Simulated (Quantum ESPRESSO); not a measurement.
```cif
data_Se4Sn4
_chemical_formula_sum 'Se4 Sn4'
_space_group_name_H-M_alt 'Fm-3m'
_space_group_IT_number 225
_space_group_name_Hall '-F 4 2 3'
_cell_length_a 5.93092
_cell_length_b 5.93092
_cell_length_c 5.93092
_cell_angle_alpha 90.000
_cell_angle_beta 90.000
_cell_angle_gamma 90.000
loop_
_atom_site_label
_atom_site_type_symbol
_atom_site_symmetry_multiplicity
_atom_site_Wyckoff_symbol
_atom_site_fract_x
_atom_site_fract_y
_atom_site_fract_z
_atom_site_occupancy
Se1 Se 4 b 0.50000 0.50000 0.50000 1
Sn1 Sn 4 a 0.00000 0.00000 0.00000 1
```
(The calculation used a cell of 2 atoms; values per cell refer to that cell.)

Cell and atoms were relaxed with PBEsol from Materials Project entry mp-2693, within its symmetry.

Question: What does PBE (stringent potentials; pw.x of Quantum ESPRESSO, ONCV potentials, without SOC) give for the electronic structure near the Fermi level?

Answer: Along the path the PBE gap is only about 0.02 eV, below what this setup resolves reliably; no G0W0 run was built on it. Semilocal functionals shrink small gaps, and the order of the bands at the edge may be inverted. Spin-orbit splittings are left out.

This is not the ordinary phase of the substance.
